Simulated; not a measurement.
A run. Input:

Input:
```yaml
crystal:
  lattice:
    - [3.2283164015, 0.0, 0.0]
    - [0.0, 3.2283164015, 0.0]
    - [0.0, 0.0, 3.2283164015]
  atoms:
    - { symbol: Hf, position: [0.0, 0.0, 0.0] }
    - { symbol: Ru, position: [0.5, 0.5, 0.5] }
kpoints:
  mp_grid: { grid: [13, 13, 13] }
hamiltonian:
  xc: r2scan
  pseudopotentials: { kind: paw }
scf:
  occupations: { method: gaussian, width: 0.1 }
relax:
  f_tol: 0.01
  max_steps: 60
  cell: { stress_tol: 0.015 }
output: { eigenvalues: true }
```

Output (shortened):

```
Pseudopotential: Hf, paw, valence charge 26
Pseudopotential: Ru, paw, valence charge 16
Functional definition: r2SCAN
Crystal: 2 atoms, lattice volume = 33.646 Å³
Basis set: ecut = 500 eV, 847 PW (Γ), exchange–correlation on 96×96×96 points (64 copies of the dense FFT grid, shifted against one another)
Bands: 26, of which v1, the nominal top of the filled ones, is band 21 counted from 1 (20 counted from 0)
Symmetry: 48 space group operations
Space group: Pm-3m (ITA 221), of the structure as read, at distance tolerance 3.2e-5 Å
k-points: 84 of 2197
SCF iter   1: F=—  HF=-21625.486601 eV  |F-HF|=—  |Δ(HF+E_count)|=         —  Δρ=1.32e-2  dr2=5.16e-2  dr2_τ=4.75e-2  ethr=1.77e-3  ⟨swp⟩=4.6  Hψ=7793  notcnv=0
preconditioner: auto → Kerker (q_TF=auto, 2.831 Å⁻¹)
SCF iter   2: F=—  HF=-21625.497499 eV  |F-HF|=—  |Δ(HF+E_count)|=   1.09e-2  Δρ=6.18e-3  dr2=1.71e-2  dr2_τ=4.68e-3  ethr=1.23e-4  ⟨swp⟩=2.0  Hψ=4935  notcnv=0  defer=71
SCF iter   3: F=—  HF=-21625.494222 eV  |F-HF|=—  |Δ(HF+E_count)|=   3.28e-3  Δρ=3.80e-3  dr2=2.10e-3  dr2_τ=1.59e-4  ethr=4.07e-5  ⟨swp⟩=2.0  Hψ=3001  notcnv=0  defer=71
SCF iter   4: F=—  HF=-21625.494679 eV  |F-HF|=—  |Δ(HF+E_count)|=   4.57e-4  Δρ=8.04e-4  dr2=2.93e-4  dr2_τ=3.16e-5  ethr=4.99e-6  ⟨swp⟩=2.0  Hψ=3759  notcnv=0  defer=71
SCF iter   5: F=—  HF=-21625.494665 eV  |F-HF|=—  |Δ(HF+E_count)|=   1.37e-5  Δρ=3.95e-4  dr2=7.87e-5  dr2_τ=1.13e-5  ethr=6.97e-7  ⟨swp⟩=2.1  Hψ=2727  notcnv=0  defer=71
SCF iter   6: F=—  HF=-21625.494652 eV  |F-HF|=—  |Δ(HF+E_count)|=   1.33e-5  Δρ=2.22e-4  dr2=2.77e-5  dr2_τ=7.76e-7  ethr=1.87e-7  ⟨swp⟩=2.0  Hψ=2704  notcnv=0  defer=71
SCF iter   7: F=—  HF=-21625.494650 eV  |F-HF|=—  |Δ(HF+E_count)|=   1.91e-6  Δρ=4.85e-5  dr2=1.39e-6  dr2_τ=3.21e-8  ethr=6.59e-8  ⟨swp⟩=2.7  Hψ=3261  notcnv=0  defer=71
SCF iter   8: F=-21625.494650 eV  HF=-21625.494650 eV  |F-HF|=8.63e-8  |Δ(HF+E_count)|=   6.60e-8  Δρ=1.34e-5  dr2=9.67e-8  dr2_τ=1.04e-8  ethr=2.38e-10  ⟨swp⟩=6.2  Hψ=9519  notcnv=0
SCF 1 converged in 8 iterations: F = -21625.494650 eV  dr2 = 9.67e-8
relax step   1: F+E_penalty+E_count = -21625.49464981 eV  Δ(F+E_penalty+E_count) = +0.000e0 eV  max|allowed force component| = 0.0 eV/Å  Δτ_max = 0.0000 Å  P = +0.363 GPa  Ω = 33.646 Å³  (8 SCF iters, dr2 threshold 1.00e-7 eV, accepted)
Crystal: 2 atoms, lattice volume = 33.843 Å³
iter 1 solved again at ethr=5.46e-6 eV; its pass at ethr=3.10e-3 eV (dr2=2.29e-3 eV) is discarded
SCF iter   1: F=—  HF=-21625.492844 eV  |F-HF|=—  |Δ(HF+E_count)|=         —  Δρ=1.89e-3  dr2=2.30e-3  dr2_τ=1.34e-3  ethr=5.46e-6  ⟨swp⟩=2.0  Hψ=8189  notcnv=0
preconditioner: auto → Kerker (q_TF=auto, 2.828 Å⁻¹)
SCF iter   2: F=—  HF=-21625.494275 eV  |F-HF|=—  |Δ(HF+E_count)|=   1.43e-3  Δρ=7.82e-4  dr2=2.20e-4  dr2_τ=1.56e-4  ethr=5.46e-6  ⟨swp⟩=2.0  Hψ=2689  notcnv=0
SCF iter   3: F=—  HF=-21625.494271 eV  |F-HF|=—  |Δ(HF+E_count)|=   3.60e-6  Δρ=2.58e-4  dr2=1.62e-5  dr2_τ=1.61e-6  ethr=5.24e-7  ⟨swp⟩=2.4  Hψ=3984  notcnv=0
SCF iter   4: F=—  HF=-21625.494273 eV  |F-HF|=—  |Δ(HF+E_count)|=   1.74e-6  Δρ=7.56e-5  dr2=1.67e-6  dr2_τ=3.66e-7  ethr=3.86e-8  ⟨swp⟩=2.0  Hψ=3748  notcnv=0
SCF iter   5: F=—  HF=-21625.494272 eV  |F-HF|=—  |Δ(HF+E_count)|=   1.05e-6  Δρ=3.58e-5  dr2=6.96e-7  dr2_τ=3.48e-8  ethr=4.76e-10  ⟨swp⟩=5.6  Hψ=9521  notcnv=0
SCF iter   6: F=-21625.494272 eV  HF=-21625.494272 eV  |F-HF|=8.26e-8  |Δ(HF+E_count)|=   1.32e-7  Δρ=1.60e-5  dr2=1.04e-7  dr2_τ=9.91e-9  ethr=4.76e-10  ⟨swp⟩=3.0  Hψ=9116  notcnv=0
SCF 2 converged in 6 iterations: F = -21625.494272 eV  dr2 = 1.04e-7
relax step   2: F+E_penalty+E_count = -21625.49427210 eV  Δ(F+E_penalty+E_count) = +3.777e-4 eV  max|allowed force component| = 0.0 eV/Å  Δτ_max = 0.0000 Å  P = -0.843 GPa  Ω = 33.843 Å³  energy of the carried Pulay correction = -7.765e-5 eV  (6 SCF iters, …
Crystal: 2 atoms, lattice volume = 33.705 Å³
iter 1 solved again at ethr=2.78e-6 eV; its pass at ethr=3.10e-3 eV (dr2=1.17e-3 eV) is discarded
SCF iter   1: F=—  HF=-21625.494008 eV  |F-HF|=—  |Δ(HF+E_count)|=         —  Δρ=1.34e-3  dr2=1.14e-3  dr2_τ=6.51e-4  ethr=2.78e-6  ⟨swp⟩=2.0  Hψ=8116  notcnv=0
preconditioner: auto → Kerker (q_TF=auto, 2.830 Å⁻¹)
SCF iter   2: F=—  HF=-21625.494696 eV  |F-HF|=—  |Δ(HF+E_count)|=   6.89e-4  Δρ=5.36e-4  dr2=1.02e-4  dr2_τ=7.57e-5  ethr=2.71e-6  ⟨swp⟩=2.0  Hψ=2689  notcnv=0
SCF iter   3: F=—  HF=-21625.494693 eV  |F-HF|=—  |Δ(HF+E_count)|=   3.42e-6  Δρ=1.77e-4  dr2=7.60e-6  dr2_τ=7.50e-7  ethr=2.43e-7  ⟨swp⟩=2.4  Hψ=3988  notcnv=0
SCF iter   4: F=—  HF=-21625.494696 eV  |F-HF|=—  |Δ(HF+E_count)|=   3.14e-6  Δρ=5.23e-5  dr2=7.73e-7  dr2_τ=1.66e-7  ethr=1.81e-8  ⟨swp⟩=2.0  Hψ=3735  notcnv=0
SCF iter   5: F=—  HF=-21625.494693 eV  |F-HF|=—  |Δ(HF+E_count)|=   3.13e-6  Δρ=2.27e-5  dr2=2.85e-7  dr2_τ=1.36e-8  ethr=1.84e-9  ⟨swp⟩=2.0  Hψ=3778  notcnv=0
SCF iter   6: F=—  HF=-21625.494693 eV  |F-HF|=—  |Δ(HF+E_count)|=   5.93e-8  Δρ=1.05e-5  dr2=4.34e-8  dr2_τ=4.98e-9  ethr=6.79e-10  ⟨swp⟩=2.0  Hψ=3842  notcnv=0
SCF iter   7: F=—  HF=-21625.494693 eV  |F-HF|=—  |Δ(HF+E_count)|=   2.83e-9  Δρ=2.41e-6  dr2=2.46e-9  dr2_τ=2.00e-10  ethr=1.03e-10  ⟨swp⟩=1.2  Hψ=2308  notcnv=0
SCF iter   8: F=—  HF=-21625.494693 eV  |F-HF|=—  |Δ(HF+E_count)|=  2.91e-10  Δρ=4.13e-7  dr2=2.48e-11  dr2_τ=5.41e-12  ethr=5.86e-12  ⟨swp⟩=1.9  Hψ=2775  notcnv=0
SCF iter   9: F=-21625.494693 eV  HF=-21625.494693 eV  |F-HF|=7.28e-12  |Δ(HF+E_count)|=  1.09e-11  Δρ=1.04e-7  dr2=1.38e-12  dr2_τ=6.03e-13  ethr=1.00e-12  ⟨swp⟩=4.6  Hψ=10289  notcnv=0
SCF 3 converged in 9 iterations: F = -21625.494693 eV  dr2 = 1.38e-12
relax step   3: F+E_penalty+E_count = -21625.49469310 eV  Δ(F+E_penalty+E_count) = -4.329e-5 eV  max|allowed force component| = 0.0 eV/Å  Δτ_max = 0.0000 Å  P = -0.002 GPa  Ω = 33.705 Å³  energy of the carried Pulay correction = -2.331e-5 eV  (9 SCF iters, accepted)
Crystal: 2 atoms, lattice volume = 33.705 Å³
iter 1 solved again at ethr=7.24e-9 eV; its pass at ethr=3.10e-3 eV (dr2=3.04e-6 eV) is discarded
SCF iter   1: F=—  HF=-21625.494715 eV  |F-HF|=—  |Δ(HF+E_count)|=         —  Δρ=4.14e-6  dr2=7.80e-10  dr2_τ=7.80e-9  ethr=7.24e-9  ⟨swp⟩=3.4  Hψ=14578  notcnv=0
preconditioner: auto → Kerker (q_TF=auto, 2.830 Å⁻¹)
SCF iter   2: F=—  HF=-21625.494715 eV  |F-HF|=—  |Δ(HF+E_count)|=  8.00e-11  Δρ=2.26e-6  dr2=2.30e-10  dr2_τ=1.97e-10  ethr=1.86e-12  ⟨swp⟩=3.0  Hψ=5557  notcnv=0
SCF iter   3: F=—  HF=-21625.494715 eV  |F-HF|=—  |Δ(HF+E_count)|=  3.71e-10  Δρ=1.84e-7  dr2=3.67e-12  dr2_τ=5.62e-12  ethr=1.00e-12  ⟨swp⟩=3.0  Hψ=3986  notcnv=0
SCF iter   4: F=-21625.494715 eV  HF=-21625.494715 eV  |F-HF|=7.28e-12  |Δ(HF+E_count)|=  1.46e-11  Δρ=7.11e-8  dr2=1.02e-12  dr2_τ=1.06e-12  ethr=1.00e-12  ⟨swp⟩=5.0  Hψ=9464  notcnv=0
SCF 4 converged in 4 iterations: F = -21625.494715 eV  dr2 = 1.02e-12
relax step   4: F+E_penalty+E_count = -21625.49471542 eV  Δ(F+E_penalty+E_count) = -2.232e-5 eV  max|allowed force component| = 0.0 eV/Å  Δτ_max = 0.0000 Å  P = -0.002 GPa  Ω = 33.705 Å³  stress off target by 1.80e-3 GPa  SCF on the basis re-selected at this …
basis re-selected at this cell: Δ(F+E_penalty+E_count) = -2.232e-5 eV, ΔP = +0.001 GPa vs the last step
the relaxation is at rest under the 48 symmetry operations that the run kept from its start: a minimum is not shown …
SCF converged after 4 iterations
Stability not checked: this state was not tested for a lower state beside it, because too few of the mixer's solves of this state at the end of the SCF gave a …
Free energy (F): -21625.494715 eV
Harris-Foulkes:  -21625.494715 eV  (|F-HF|=7.28e-12)
Internal energy: -21625.492261 eV  (E = F + TS)
E sigma→0 (E₀):  -21625.493488 eV
Entropy (-TS):   -0.002454 eV (-1.227 meV/atom)
Fermi energy:    22.761099 eV
--- Per-component energies (eV) ---
  E_band       = 16.063461
  E_kinetic    = 940.942064
  E_local      = -6077.567297  (includes V_loc(G=0)·N_el)
  E_nonlocal   = -904.316524
  E_hartree    = 2698.289484
  E_xc         = -468.987301
  E_vxc        = -562.179396  (∫ρ·V_xc dr)
  E_paw        = -10432.689861  (= ΣΔE_a)
  E_vpaw       = 1189.212864  (= ΣTr[D̂ρ^β])
  E_aug_tail   = 0.000079  (compensation charges beyond the density's cutoff)
  E_vtau       = 33.392750  (kinetic-family band-sum trace: ∫τ·v_τ [+ j·A + Jᵃ·Aᵃ] dr)
  E_ewald      = -7381.173471
  E_core_change = 0.010566  (= ΣΔE_core)
  E_smearing   = -0.002454  (= −TS)
  E_closure    =  0.000000  (closes the sum)
  Σ components = -21625.494715   (vs F -21625.494715, Δ=0.00e0)
  [band-id]    e_kinetic+e_local+e_nonlocal+2·e_hartree+e_vxc+e_vpaw+e_augmentation_tail+e_vtau = 16.063507   (vs E_band 16.063461, Δ=4.64e-5)
--- Forces (eV/Å), atoms counted from 1 ---
  atom   1  Hf     0.00000000     0.00000000     0.00000000
  atom   2  Ru     0.00000000     0.00000000     0.00000000
  max |Σ_I F_I| component: 0.0 eV/Å
--- Stress (GPa, compression-positive) ---
       -0.001801       0.000000       0.000000
        0.000000      -0.001801       0.000000
        0.000000       0.000000      -0.001801
  P = ⅓ Tr σ = -0.0018 GPa (-0.018 kbar)
--- Band table (eV; the first three rows and the last of 84) ---
  k-point 0: bands = ["-52.0407", "-41.0018", "-21.2473", "-21.2473", "-21.2473", "-8.8582", "-8.8582", "-8.8582", "10.6050", "10.6050", "10.6050", "10.6210", "10.6210", "10.6210", "10.6303", "14.5007", "17.6370", "17.6370", "20.9822", "20.9822", "20.9822", …
  k-point 1: bands = ["-52.0404", "-41.0010", "-21.2523", "-21.2465", "-21.2465", "-8.8827", "-8.8577", "-8.8577", "10.6034", "10.6057", "10.6057", "10.6184", "10.6213", "10.6213", "10.6293", "14.6363", "17.7026", "17.7350", "20.9646", "20.9646", "21.0179", …
  k-point 2: bands = ["-52.0393", "-40.9987", "-21.2663", "-21.2443", "-21.2443", "-8.9501", "-8.8561", "-8.8561", "10.5989", "10.6073", "10.6073", "10.6114", "10.6229", "10.6229", "10.6265", "15.0314", "17.8961", "18.0071", "20.9198", "20.9198", "21.1199", …
  k-point 83: bands = ["-52.0220", "-40.9528", "-21.3207", "-21.3202", "-21.3202", "-9.1815", "-9.1815", "-9.1796", "10.6038", "10.6041", "10.6041", "10.6042", "10.6332", "10.6332", "10.6335", "19.3710", "19.4899", "19.4899", "20.8271", "20.8271", "20.8452", …
--- Relaxed structure (3 steps of the walk, 2 accepted, 1 SCFs on fresh bases) ---
  F+E_penalty+E_count = -21625.49471542 eV   max|allowed force component| = 0.0 eV/Å   (the final SCF, on the basis selected at the relaxed cell)
  cell:  # Å, volume = 33.7048 Å³
    - [3.230208763316677, 0.0, 0.0]
    - [0.0, 3.230208763316677, 0.0]
    - [0.0, 0.0, 3.230208763316677]
  atoms:
    - { symbol: Hf, position: [-9.043016351557888e-48, -1.130377043944736e-48, -3.391131131834208e-48] }
    - { symbol: Ru, position: [0.5, 0.5, 0.5] }
```

Cost: about 30 core-seconds (a rough figure) on shared cores.

The first step of the workflow began from a Materials Project structure, measured or hypothetical; the Crystallography Open Database files this formula in space group No. 221, but the cells were not matched. Its standing as an ambient phase is unchecked. Symmetry was held in the r²SCAN relaxation; its stability against distortions is not shown here. No spin polarisation was allowed. Scalar-relativistic: spin–orbit coupling is off unless named, which matters more the heavier the elements.

Potentials: the later of the program's two PAW sets.

The program is a plane-wave DFT code.
